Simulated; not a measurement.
# Frozen-phonon scan for RuSi (CsCl type)

Relaxed RuSi (CsCl type):

```xyz
4
Lattice="5.7869 0.0000 0.0000 0.0000 2.8934 0.0000 0.0000 0.0000 2.8934" Properties=species:S:1:pos:R:3 pbc="T T T"
Si     1.4467     1.4467     1.4467
Si     4.3402     1.4467     1.4467
Ru     0.0000     0.0000     0.0000
Ru     2.8934     0.0000     0.0000
```

The atoms are displaced by Q × the pattern below (from a DFPT mode at X = (0.5, 0.0, 0.0), largest move 1; Q in Å), at fixed cell. (q is in reciprocal vectors of the primitive cell; the cell shown is doubled to hold the pattern.)

| atom | x | y | z |
|---|---|---|---|
| Ru3 | 1.000 | 0.000 | 0.000 |
| Ru4 | -1.000 | 0.000 | 0.000 |

Atoms not listed stay in place.

Method: LDA (plane waves to 420 eV, PAW, scalar-relativistic). k mesh 8×16×16 (Γ-centred), Fermi-Dirac smearing 0.05 eV. Energies are smeared free energies. Compression counts positive. With partly filled bands, energies and forces of such displacements shift with the k mesh and the smearing. RuSi is run without spin polarisation. RuSi was relaxed with its symmetry unable to fall. This structure of RuSi comes from the Materials Project and wasn't matched to a measured cell, so whether it has been observed is unchecked; the measured ambient cells at hand have space group No. 198. ΔE is measured from the undisplaced structure.

```json
[
 {"Q (Å)": "-0.180", "ΔE (meV/cell)": "881", "P (GPa)": "9.5", "−dE/dQ from forces (eV/Å)": "10.254"},
 {"Q (Å)": "-0.150", "ΔE (meV/cell)": "605", "P (GPa)": "6.6", "−dE/dQ from forces (eV/Å)": "8.226"},
 {"Q (Å)": "-0.120", "ΔE (meV/cell)": "385", "P (GPa)": "4.2", "−dE/dQ from forces (eV/Å)": "6.460"},
 {"Q (Å)": "-0.090", "ΔE (meV/cell)": "217", "P (GPa)": "2.4", "−dE/dQ from forces (eV/Å)": "4.792"},
 {"Q (Å)": "-0.060", "ΔE (meV/cell)": "97", "P (GPa)": "1.1", "−dE/dQ from forces (eV/Å)": "3.220"},
 {"Q (Å)": "-0.030", "ΔE (meV/cell)": "24", "P (GPa)": "0.3", "−dE/dQ from forces (eV/Å)": "1.604"},
 {"Q (Å)": "0.000", "ΔE (meV/cell)": "0", "P (GPa)": "0.0", "−dE/dQ from forces (eV/Å)": "0.000"},
 {"Q (Å)": "0.030", "ΔE (meV/cell)": "24", "P (GPa)": "0.3", "−dE/dQ from forces (eV/Å)": "-1.604"},
 {"Q (Å)": "0.060", "ΔE (meV/cell)": "97", "P (GPa)": "1.1", "−dE/dQ from forces (eV/Å)": "-3.220"},
 {"Q (Å)": "0.090", "ΔE (meV/cell)": "217", "P (GPa)": "2.4", "−dE/dQ from forces (eV/Å)": "-4.792"},
 {"Q (Å)": "0.120", "ΔE (meV/cell)": "385", "P (GPa)": "4.2", "−dE/dQ from forces (eV/Å)": "-6.460"},
 {"Q (Å)": "0.150", "ΔE (meV/cell)": "605", "P (GPa)": "6.6", "−dE/dQ from forces (eV/Å)": "-8.226"},
 {"Q (Å)": "0.180", "ΔE (meV/cell)": "881", "P (GPa)": "9.5", "−dE/dQ from forces (eV/Å)": "-10.254"}
]
```

What the scan shows:

The energy at Q = 0.180 Å is 881 meV/cell. Space group of the distorted cell: P4/mmm (No. 123), lowered from Pm-3m. Symmetry of the curve: even: the same for both signs. Shape of the curve: a single well with its minimum at or next to zero displacement. Harmonic wavenumber from the curvature (finite differences): 268 cm⁻¹. Wavenumber by perturbation theory (DFPT, primitive cell, 16×16×16 k mesh, the same sampling as here): 268 cm⁻¹.

(For displaced atoms, the force is minus the slope of the energy, and its curvature is a force constant, which sets phonon frequencies.)
